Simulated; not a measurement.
Input file for the program:

Input:
```yaml
crystal:
  lattice:
    - [0.0, 2.7832763446, 2.7832763446]
    - [2.7832763446, 0.0, 2.7832763446]
    - [2.7832763446, 2.7832763446, 0.0]
  atoms:
    - { symbol: Ca, position: [0.0, 0.0, 0.0] }
kpoints:
  mp_grid: { grid: [13, 13, 13] }
  band_path:
    path:
      - [[0.0, 0.0, 0.0], [0.5, 0.0, 0.5], [0.625, 0.25, 0.625]]  # Γ-X-U
      - [[0.375, 0.375, 0.75], [0.0, 0.0, 0.0], [0.5, 0.5, 0.5], [0.5, 0.25, 0.75], [0.5, 0.0, 0.5]]  # K-Γ-L-W-X
    npoints: 18
hamiltonian:
  xc: r2scan
  pseudopotentials: { kind: paw }
scf:
  n_extra_bands: 8
  convergence: { dr2_threshold: 0.0000000001 }
  occupations: { method: gaussian, width: 0.1 }
checkpoint: { write: metal.run }
output:
  forces: true
  stress: true
  eigenvalues: true
  cutoff_correction: 700 eV
  dos:
    e_range: [-15.0, 12.0]
    de: 0.05
    nscf_kmesh: { grid: [19, 19, 19] }
    projected: { site_lists: { cell: [Ca] } }
```

Output (shortened):

```
Pseudopotential: Ca, paw, valence charge 10
Functional definition: r2SCAN
Crystal: 1 atoms, lattice volume = 43.122 Å³
Basis set: ecut = 500 eV, 1067 PW (Γ), exchange–correlation on 120×120×120 points (64 copies of the dense FFT grid, shifted against one another)
Bands: 13, of which v1, the nominal top of the filled ones, is band 5 counted from 1 (4 counted from 0)
Symmetry: 48 space group operations
Space group: Fm-3m (ITA 225), of the structure as read, at distance tolerance 3.5e-5 Å
k-points: 84 of 2197
SCF iter   1: F=—  HF=-1821.660532 eV  |F-HF|=—  |Δ(HF+E_count)|=         —  Δρ=4.48e-3  dr2=9.26e-3  dr2_τ=1.10e-3  ethr=1.77e-3  ⟨swp⟩=7.2  Hψ=8565  notcnv=0  defer=31
preconditioner: auto → none
SCF iter   2: F=—  HF=-1821.677349 eV  |F-HF|=—  |Δ(HF+E_count)|=   1.68e-2  Δρ=2.41e-3  dr2=3.41e-3  dr2_τ=6.28e-5  ethr=9.26e-5  ⟨swp⟩=3.0  Hψ=2566  notcnv=0  defer=195
SCF iter   3: F=—  HF=-1821.676930 eV  |F-HF|=—  |Δ(HF+E_count)|=   4.19e-4  Δρ=2.45e-4  dr2=3.72e-5  dr2_τ=9.19e-6  ethr=3.41e-5  ⟨swp⟩=2.4  Hψ=1673  notcnv=0  defer=195
SCF iter   4: F=—  HF=-1821.676972 eV  |F-HF|=—  |Δ(HF+E_count)|=   4.18e-5  Δρ=7.07e-5  dr2=1.96e-6  dr2_τ=3.15e-7  ethr=3.72e-7  ⟨swp⟩=2.0  Hψ=1251  notcnv=0  defer=195
SCF iter   5: F=—  HF=-1821.676971 eV  |F-HF|=—  |Δ(HF+E_count)|=   4.61e-7  Δρ=1.83e-5  dr2=8.54e-8  dr2_τ=1.30e-8  ethr=1.96e-8  ⟨swp⟩=2.6  Hψ=1292  notcnv=0  defer=195
SCF iter   6: F=—  HF=-1821.676972 eV  |F-HF|=—  |Δ(HF+E_count)|=   2.47e-7  Δρ=2.42e-6  dr2=2.61e-9  dr2_τ=2.56e-10  ethr=8.54e-10  ⟨swp⟩=3.0  Hψ=1332  notcnv=0  defer=195
SCF iter   7: F=-1821.676972 eV  HF=-1821.676972 eV  |F-HF|=2.93e-11  |Δ(HF+E_count)|=  3.63e-10  Δρ=3.00e-7  dr2=3.94e-11  dr2_τ=3.35e-12  ethr=1.00e-12  ⟨swp⟩=7.3  Hψ=5440  notcnv=0
SCF 1 converged in 7 iterations: F = -1821.676972 eV  dr2 = 3.94e-11
NSCF: frozen V_eff on 110 k-points
NSCF: frozen V_eff on 220 k-points
SCF converged after 7 iterations
Free energy (F): -1821.676972 eV
Harris-Foulkes:  -1821.676972 eV  (|F-HF|=2.93e-11)
Internal energy: -1821.670658 eV  (E = F + TS)
E sigma→0 (E₀):  -1821.673815 eV
Entropy (-TS):   -0.006313 eV (-6.313 meV/atom)
Estimated correction to a cutoff of 700 eV: -0.001336 eV
Fermi energy:    4.818957 eV
--- Per-component energies (eV) ---
  E_band       = -185.838258
  E_kinetic    = 274.875152
  E_local      = -852.813155  (includes V_loc(G=0)·N_el)
  E_nonlocal   = 63.128147
  E_hartree    = 284.831606
  E_xc         = -134.794864
  E_vxc        = -191.120819  (∫ρ·V_xc dr)
  E_paw        = -863.667232  (= ΣΔE_a)
  E_vpaw       = -61.144497  (= ΣTr[D̂ρ^β])
  E_aug_tail   = -0.000004  (compensation charges beyond the density's cutoff)
  E_vtau       = 11.573747  (kinetic-family band-sum trace: ∫τ·v_τ [+ j·A + Jᵃ·Aᵃ] dr)
  E_ewald      = -593.009643
  E_core_change = -0.220665  (= ΣΔE_core)
  E_smearing   = -0.006313  (= −TS)
  E_closure    = 0.000000  (closes the sum)
  Σ components = -1821.676972   (vs F -1821.676972, Δ=0.00e0)
  [band-id]    e_kinetic+e_local+e_nonlocal+2·e_hartree+e_vxc+e_vpaw+e_augmentation_tail+e_vtau = -185.838217   (vs E_band -185.838258, Δ=4.17e-5)
--- Forces (eV/Å), atoms counted from 1 ---
  atom   1  Ca     0.00000000     0.00000000     0.00000000
  max |Σ_I F_I| component: 0.0 eV/Å
--- Stress (GPa, compression-positive) ---
        0.000041       0.000000       0.000000
        0.000000       0.000041       0.000000
        0.000000       0.000000       0.000041
  P = ⅓ Tr σ = 0.0000 GPa (0.000 kbar)
--- Band table (eV; the first three rows and the last of 84) ---
  k-point 0: bands = ["-39.0242", "-19.0505", "-19.0505", "-19.0505", "0.5727", "7.4931", "7.4931", "7.4931", "8.5910", "8.5910", "14.3282", "16.5134", "16.5134"]
  k-point 1: bands = ["-39.0235", "-19.0583", "-19.0515", "-19.0515", "0.6778", "7.3702", "7.5325", "7.5325", "8.5549", "8.5549", "14.4476", "15.6906", "16.5853"]
  k-point 2: bands = ["-39.0214", "-19.0799", "-19.0544", "-19.0544", "0.9876", "7.0411", "7.6158", "7.6158", "8.4971", "8.4971", "14.1487", "14.9099", "16.7323"]
  k-point 83: bands = ["-39.0071", "-19.1440", "-19.1327", "-19.0987", "4.9798", "5.5929", "5.6261", "7.7695", "9.4040", "10.0669", "10.5602", "10.7590", "12.0801"]
```

Cost: about 20 core-seconds (a rough figure) on shared cores.

The cell was relaxed with r²SCAN under the symmetry of its start.

Potentials: the later of the program's two PAW sets.

The program is a plane-wave DFT code.
